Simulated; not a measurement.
Task: Monolayer Au (flat honeycomb, P6/mmm in the vacuum cell, 2 atoms) is relaxed with the unnamed program at the r²SCAN+D4 level (PAW). What in-plane lattice constant results?

Result: a = 4.414 Å.

Electronic character: metallic. Work function: 5.87 eV. With spin–orbit coupling, a 12×12 k-mesh shows a gap of about 0.06 eV between filled and empty states; this is close to the smearing width (0.05 eV), and a mesh this coarse can miss band overlap, so a true gap is not established.

The layer was typed in or built on a layer type; whether it exists free-standing was not checked. It is flat by the symmetry kept. The r²SCAN+D4 relaxation kept the symmetry of its start; its stability against distortions is not shown here. The pairwise dispersion correction was not fitted to metals. Scalar-relativistic: spin–orbit coupling is off unless named, which matters more the heavier the elements.

Potentials: the later of the program's two PAW sets.
